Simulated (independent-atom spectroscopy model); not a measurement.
## X-ray fluorescence of ThMg₁₆Al₁₂

Material: ThMg₁₆Al₁₂, density 2.639 g/cm³ (from a DFT-relaxed cell). Calculated with the Sherman equation for a thick sample under monochromatic light: primary fluorescence only, ideal detector. Only a fixed set of main lines is modelled (Kα, Kβ; from Sc Lℓ, Lη, Lα, Lβ1-4,6,15, Lγ1-3; from Gd Mα and Mβ, which are rough), and Siegbahn partners within 80 eV are merged at their weighted mean. Lines under 1 keV or 0.3 % are left out.

Conditions: 20.216 keV photons, incidence 90°, take-off 30° from the surface.

| energy (keV) | assignment | relative intensity | depth (μm) |
| --- | --- | --- | --- |
| 2.996 | Th Mα1,2 | 1.0 | 2.6 |
| 3.147 | Th Mβ | 0.85 | 2.9 |
| 11.118 | Th Lℓ | 4.3 | 33 |
| 12.809 | Th Lα2 | 9.8 | 44 |
| 12.968 | Th Lα1 | 88.0 | 45 |
| 14.511 | Th Lη | 2.3 | 55 |
| 14.970 | Th Lβ6 | 1.9 | 58 |
| 15.619 | Th Lβ2,15 | 27.7 | 62 |
| 16.202 | Th Lβ1 | 100.0 | 65 |
| 18.980 | Th Lγ1 | 19.0 | 56 |

The depth is the 1/e sampling depth of each line in this geometry.

No peak is listed for Mg, Al: its lines are not excited, lie outside the range or fall under the cut.
